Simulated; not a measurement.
MgS:
```
CELL_PARAMETERS angstrom
      0.00000     2.84874     2.84874
      2.84874     0.00000     2.84874
      2.84874     2.84874     0.00000
ATOMIC_POSITIONS crystal
  S  0.75000 0.75000 0.75000
  Mg 0.00000 0.00000 0.00000
```

Tensor components refer to the Cartesian frame of this cell.

Question: Give the high-frequency dielectric tensor and the Born effective charge tensors of the independent atoms from DFPT, plane-wave PAW PBE.

Answer: 
ε∞:
```
4.04  0.00  0.00
0.00  4.04  0.00
0.00  0.00  4.04
```
Z* of atom 1 (S), rows: field, columns: displacement, in e:
```
-1.90   0.00   0.00
 0.00  -1.90   0.00
 0.00   0.00  -1.90
```
Z* of atom 2 (Mg), rows: field, columns: displacement, in e:
```
1.90  0.00  0.00
0.00  1.90  0.00
0.00  0.00  1.90
```

Static charges for comparison (Bader): S1 -1.63, Mg2 +1.63 e. Born charges measure polarisation by displacement and can exceed these by far.

Space group F-43m (zinc blende). A made-up cell: these elements were put on the sites of a structure type; the Crystallography Open Database copy checked does not list it. COD files the formula under space group No. 225. Its standing as an ambient phase is unchecked. The cell was relaxed with PBE under the symmetry of its start; its stability against distortions is not shown here.

Potentials: the later of the program's two PAW sets.
